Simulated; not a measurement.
CdTe (zinc blende, space group No. 216) under volume change, plane-wave PAW HSE06, scaled uniformly.

```
V (Å³/atom)  E − E(relaxed) (meV/atom)  P (GPa)  gap on the k-mesh (eV)
-----------  -------------------------  -------  ----------------------
32.172                             [?]      [?]                     [?]
33.232                            17.7     2.82                    1.71
34.293                             [?]      [?]                     [?]
35.353                             0.0     0.00                    1.50
36.414                             3.8    -1.10                    1.40
37.475                            14.1    -2.02                    1.30
38.535                            30.1    -2.80                    1.21
```

**Question.** What belongs in the gaps?

**Answer.** 
- 32.172, E − E(relaxed) (meV/atom): 42.2
- 32.172, P (GPa): 4.64
- 32.172, gap on the k-mesh (eV): 1.82
- 34.293, E − E(relaxed) (meV/atom): 4.2
- 34.293, P (GPa): 1.29
- 34.293, gap on the k-mesh (eV): 1.60

**Question.** What does a third-order Birch–Murnaghan fit give for V₀, B₀ and B′?

**Answer.** V₀ = 35.35 Å³/atom, B₀ = 39.6 GPa, B′ = 4.6.

**Question.** How does the gap respond to pressure near equilibrium?

**Answer.** dE_g/d ln V ≈ -3.4 eV, so dE_g/dP = −(dE_g/d ln V)/B₀ ≈ 86 meV/GPa (for the gap sampled on this mesh).

Space group F-43m (zinc blende). The HSE06 relaxation kept the symmetry of its start. Scalar-relativistic: spin–orbit coupling is off unless named, which matters more the heavier the elements.

Potentials: the earlier of the program's two PAW sets. The files were generated under PBE; for other functionals the program regenerates the frozen cores, and for LDA and PBEsol the local potential too.
